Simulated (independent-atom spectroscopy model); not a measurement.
# X-ray reflectivity of GaAs / Si

Calculated: specular X-ray reflectivity by Parratt recursion with Névot-Croce roughness and Henke factors; no beam divergence or background; θ is the grazing angle of incidence, not 2θ. Photon energy 17479.3 eV; layers from the top.

```
layer  density (g/cm³)  thickness (nm)  roughness of its top (nm)
 GaAs             4.73             9.1                       0.31
   Si             2.33       substrate                       0.87
```

(θ (°), log₁₀ R): (0.100, -0.07), (0.150, -0.62), (0.200, -1.38), (0.250, -2.46), (0.300, -2.57), (0.350, -2.58), (0.400, -2.94), (0.450, -3.49), (0.500, -3.62), (0.550, -3.60), (0.600, -3.79), (0.650, -4.10), (0.700, -4.29), (0.750, -4.34), (0.800, -4.46), (0.850, -4.64), (0.900, -4.81), (0.950, -4.92), (1.000, -5.03), (1.050, -5.16), (1.100, -5.30), (1.150, -5.42), (1.200, -5.54), (1.250, -5.65), (1.300, -5.78), (1.350, -5.90), (1.400, -6.01), (1.450, -6.13), (1.500, -6.25), (1.550, -6.37), (1.600, -6.49), (1.650, -6.60), (1.700, -6.72), (1.750, -6.84), (1.800, -6.96), (1.850, -7.08), (1.900, -7.20), (1.950, -7.33), (2.000, -7.45), (2.050, -7.57), (2.100, -7.70), (2.150, -7.82), (2.200, -7.95), (2.250, -8.08), (2.300, -8.21), (2.350, -8.34), (2.400, -8.47), (2.450, -8.60), (2.500, -8.73), (2.550, -8.87)

The reflectivity stays below one half from 0.15° on. Away from its ends the grid shows 1 minimum deeper than 0.02 in log₁₀ R, and log₁₀ R is -8.9 at 2.55°.
